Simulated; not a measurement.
SiGe (NiAs type, P6_3/mmc, with Ge on the Ni sites and Si on the As sites), r²SCAN in a plane-wave PAW code, all energies at zero smearing, with the estimated change up to a 700 eV cutoff added, with one set of potentials and settings (totals compare only within such a set). Cell of 4 atoms (2 Ge, 2 Si): -9881.871 eV.

```tsv
element	reference phase	E (eV/atom)
Ge	Fd-3m, 2 atoms in the cell	-4302.9121
Si	Fd-3m, 2 atoms in the cell	-639.0665
```

Formation energy per atom, worked out: (-9881.871 − 2×(-4302.9121) − 2×(-639.0665))/4 = 0.522 eV/atom (50 kJ per mol of atoms), at 0 K, without zero-point energy or fitted corrections.

The cell is a constructed one: a structure type filled with these elements; neither database checked (COD, Materials Project) lists it. At 0.522 eV/atom above the elements, it is not a stable phase: it would gain energy by separating into Ge and Si. The r²SCAN relaxation kept the symmetry of its start; its stability against distortions is not shown here. The references are Ge and Si in the diamond structure, their standard phases.

Potentials: the earlier of the program's two PAW sets. The files were generated under PBE; for other functionals the program regenerates the frozen cores, and for LDA and PBEsol the local potential too.
